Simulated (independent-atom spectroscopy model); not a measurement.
# X-ray reflectivity of In₂O₃ / W / BN / Sc / Al₂O₃

Calculated: specular X-ray reflectivity by Parratt recursion with Névot-Croce roughness and Henke factors; no beam divergence or background; θ is the grazing angle of incidence, not 2θ. Photon energy 8047.8 eV; layers from the top.

| layer | density (g/cm³) | thickness (nm) | roughness of its top (nm) |
| --- | --- | --- | --- |
| In₂O₃ | 6.8 | 10.7 | 0.82 |
| W | 17.92 | 2.5 | 0.53 |
| BN | 1.99 | 6.01 | 0.49 |
| Sc | 2.68 | 2.25 | 0.35 |
| Al₂O₃ | 3.95 | substrate | 0.36 |

```
θ (°)  log₁₀ R
  0.1    -0.02
 0.15    -0.03
  0.2    -0.05
 0.25    -0.07
  0.3    -0.13
 0.35    -0.20
  0.4    -0.42
 0.45    -1.16
  0.5    -1.28
 0.55    -0.98
  0.6    -1.01
 0.65    -1.22
  0.7    -1.54
 0.75    -1.82
  0.8    -1.77
 0.85    -1.67
  0.9    -1.70
 0.95    -1.86
    1    -2.12
 1.05    -2.41
  1.1    -2.56
 1.15    -2.53
  1.2    -2.49
 1.25    -2.55
  1.3    -2.73
 1.35    -3.03
  1.4    -3.38
 1.45    -3.62
  1.5    -3.72
 1.55    -3.79
  1.6    -3.88
 1.65    -4.04
  1.7    -4.31
 1.75    -4.59
  1.8    -4.56
 1.85    -4.46
  1.9    -4.51
 1.95    -4.67
    2    -4.79
 2.05    -4.81
  2.1    -4.84
 2.15    -4.92
  2.2    -4.98
 2.25    -4.97
  2.3    -4.92
 2.35    -4.86
  2.4    -4.83
 2.45    -4.83
  2.5    -4.90
 2.55    -5.02
  2.6    -5.17
 2.65    -5.33
  2.7    -5.44
 2.75    -5.49
  2.8    -5.52
 2.85    -5.56
  2.9    -5.65
 2.95    -5.80
    3    -6.00
 3.05    -6.25
```

The reflectivity stays below one half from 0.4° on. Away from its ends the grid shows 5 minima deeper than 0.02 in log₁₀ R, and log₁₀ R is -6.2 at 3.05°.
